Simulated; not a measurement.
**ZnCdO2: rattling a relaxed structure**

It was reached by relaxing an invented guess, and it needn't be the stable form of this composition.

Theory: DFT PBE, scalar-relativistic, plane waves, PAW. Cutoff 420 eV; k points 10×6×6 on the computed 8-atom cell (Γ-centred); Gaussian smearing, width 0.01 eV; no spin polarisation.

The cell below (8 atoms, space group Pmc2_1 (No. 26)) is relaxed within its symmetry.

```
Zn Cd O
1.0
     3.42977    0.00000    0.00000
     0.00000    6.05363    0.00000
     0.00000    0.00000    5.55991
Zn Cd O
2 2 4
Direct
  0.00000 0.66151 0.49648
  0.00000 0.33849 0.99648
  0.50000 0.82685 0.99782
  0.50000 0.17315 0.49782
  0.00000 0.63959 0.85421
  0.50000 0.81632 0.40149
  0.50000 0.18368 0.90149
  0.00000 0.36041 0.35421
```

For the test it was strained at random (σ = 1.5 % a component), the atoms were moved at random (σ = 0.10 Å), and all was relaxed again on a coarse 6×4×4 mesh (in the run’s order of axes) with 0.20 eV smearing, with no symmetry imposed.

**Question.** Does it come back?

**Answer.** It returns, within 1 meV/atom of the unmoved cell on that mesh and with the same symmetry when read at 0.1 Å (P1 at 0.01 Å, so small strains and shifts remain). So it is stable against the distortions that fit this cell and that this random move excites. Modes that don't fit the cell aren't tested.

Wall-clock times with 8 atoms in the input, where recorded: PBE single point, 7.8 s; PBE cell relaxation (2 runs), 97 s to 2 min each. They ran on one thread of Intel Xeon 6975P-C (Granite Rapids). This isn't a like-for-like benchmark. The hosts were shared, so the times are rough. The program was a development build.
